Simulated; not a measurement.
## CaZn$_{2}$Sb$_{2}$, a known structure type with other elements, at an estimated volume

```xyz
5
Lattice="2.1894 3.7922 0.0000 -2.1894 3.7922 0.0000 0.0000 0.0000 7.4131" Properties=species:S:1:pos:R:3 pbc="T T T"
Zn   -0.0002    2.5283    4.6836
Zn    0.0002    5.0562    2.7295
Sb   -0.0002    2.5283    1.9319
Sb    0.0002    5.0562    5.4812
Ca    0.0000    0.0000    0.0000
```

Level: PBE, no spin polarisation; 420 eV; 7×7×4 Γ-centred mesh; cold occupations (width 0.0153 eV); the program, fixed geometry.

(1) Metal or insulator?

(2) Which atom feels the largest force, and which way?

(3) What does the stress say?

(4) Describe some of the short contacts.

(5) Give the Bader charges.

Origin: a known structure type with other elements, at an estimated volume, so it need not be a known compound.

Results:

(1) It is a semimetal on this mesh, with about 0.053 states/eV a cell as the mean within 0.25 eV of the Fermi level, mostly Sb p (65 %) and Zn s (20 %).

(2) The largest is on Sb4 (and as large on other atoms): 0.35 eV/Å, components (0.00, 0.00, 0.35). It makes 108° with the line to a nearest neighbour, Zn1 at 2.65 Å.

(3) The pressure is 3.5 GPa (compression positive), so with the atoms held at these fractions the cell would first expand. The principal stresses 2.7, 3.9, 3.9 GPa differ, so its shape would change too.

(4) Zn–Sb at 2.65 Å: least valence density 0.35 e/Å³ and ELF 0.43 there. Ca–Sb at 3.18 Å: least valence density 0.13 e/Å³ and ELF 0.11 there. Ca–Zn at 3.72 Å: least valence density 0.06 e/Å³ and ELF 0.06 there. These are pseudo-fields; inside the PAW spheres they differ from the all-electron ones.

(5) Bader charges in e: Ca +1.35, Zn +0.30, Sb -0.97. In the mean Ca gives up most and Sb takes most.

The run behind this (5 atoms in its input) needed 59 s (wall time) on one thread (processor not recorded). The program was a development build.
